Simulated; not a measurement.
Te:
```yaml
crystal:
  lattice:
    - [4.23079, 0.00000, 0.00000]
    - [0.00000, 5.68670, 0.00000]
    - [0.00000, 0.00000, 30.00000]
  atoms:
    - { symbol: Te, position: [0.00000, 0.00000, 0.50000] }
    - { symbol: Te, position: [0.50000, 0.33729, 0.53432] }
    - { symbol: Te, position: [0.50000, 0.66271, 0.46568] }
```
Free-standing layer in the xy plane with vacuum along z and no interaction between images.

Relaxed with PBE.

Question: Tabulate the total density of states from the unnamed program at the PBE level (PAW).

Answer: States/eV per cell of 3 atoms, means over 0.25 eV bins, energy of the bin centre from the valence-band maximum.

| E (eV) | total |
|---|---|
| -7.85 | 0.00 |
| -7.60 | 0.00 |
| -7.35 | 0.00 |
| -7.10 | 0.00 |
| -6.85 | 0.00 |
| -6.60 | 0.00 |
| -6.35 | 0.00 |
| -6.10 | 0.00 |
| -5.85 | 0.00 |
| -5.60 | 0.00 |
| -5.35 | 0.00 |
| -5.10 | 0.00 |
| -4.85 | 0.04 |
| -4.60 | 0.68 |
| -4.35 | 1.57 |
| -4.10 | 4.03 |
| -3.85 | 3.71 |
| -3.60 | 2.10 |
| -3.35 | 2.98 |
| -3.10 | 2.16 |
| -2.85 | 3.08 |
| -2.60 | 2.96 |
| -2.35 | 0.67 |
| -2.10 | 1.12 |
| -1.85 | 1.80 |
| -1.60 | 2.56 |
| -1.35 | 3.10 |
| -1.10 | 3.36 |
| -0.85 | 4.08 |
| -0.60 | 3.34 |
| -0.35 | 3.04 |
| -0.10 | 1.61 |
| 0.15 | 0.00 |
| 0.40 | 0.00 |
| 0.65 | 0.00 |
| 0.90 | 0.00 |
| 1.15 | 0.00 |
| 1.40 | 4.93 |
| 1.65 | 5.17 |
| 1.90 | 4.14 |
| 2.15 | 4.55 |
| 2.40 | 3.45 |
| 2.65 | 1.43 |
| 2.90 | 0.34 |
| 3.15 | 0.00 |
| 3.40 | 0.00 |
| 3.65 | 0.00 |
| 3.90 | 0.11 |
| 4.15 | 0.59 |
| 4.40 | 0.75 |
| 4.65 | 2.93 |

Space group P2/m (β-tellurene-type). The layer was typed in or built on a layer type; whether it exists free-standing was not checked. The cell was relaxed with PBE under the symmetry of its start; whether a distortion lowers the energy is not shown. Scalar-relativistic: spin–orbit coupling is off unless named, which matters more the heavier the elements.

Potentials: the later of the program's two PAW sets.
